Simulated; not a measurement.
## Energy landscape of Na

12 relaxations of Na ended in 5 distinct structures. The numbers are results of PBEsol (plane waves to 420 eV, PAW, scalar-relativistic), not measurements.

| # | space group | Pearson | type | E − E(lowest) (eV/atom) | V (Å³/atom) | coordination | runs ending here |
|---|---|---|---|---|---|---|---|
| 1 | P6₃/mmc | hP2 | hcp (Mg type) | 0.00 | 36.38 | Na 12 (anticuboctahedral) | 2 |
| 2 | P6₃/mmc | hP4 | – | 0.00 | 36.36 | – | 1 |
| 3 | Im-3m | cI2 | bcc (W type) | 0.00 | 36.28 | Na 8 (cubic)+6 | 7 |
| 4 | R-3m | hR3 | – | 0.00 | 36.36 | – | 1 |
| 5 | Fm-3m | cF4 | fcc (Cu type) | 0.00 | 36.36 | Na 12 (cuboctahedral) | 1 |

Coordination numbers (neighbours up to the widest gap in distance over summed covalent radii, below 1.35; n+m marks a second, longer set). All are gapless at this level. All five structures are level to the digits shown, so their order in the table is no ranking of stability. The cell of P6₃/mmc, hP2, hcp (Mg type) follows.

Space group P6₃/mmc (No. 194); a = b = 3.719 Å, c = 6.075 Å, α = β = 90.00°, γ = 120.00°

| atom | site | symmetry | x | y | z |
|---|---|---|---|---|---|
| Na | 2d | -6m2 | 0.6667 | 0.3333 | 0.2500 |

Each run could gain symmetry but not lose that of its start, so entries can be saddle points. From databases, or of a type measured for this composition: P6₃/mmc, hP2, hcp (Mg type); Im-3m, cI2, bcc (W type); the others are generated cells (placed on structure types, drawn at random, substituted or restacked) that were not matched to a known phase here. Energies are at zero temperature and pressure, without zero-point motion. Each cell has its own k-point mesh; energy differences are given only to the digits this allows. No spin polarisation in the result.
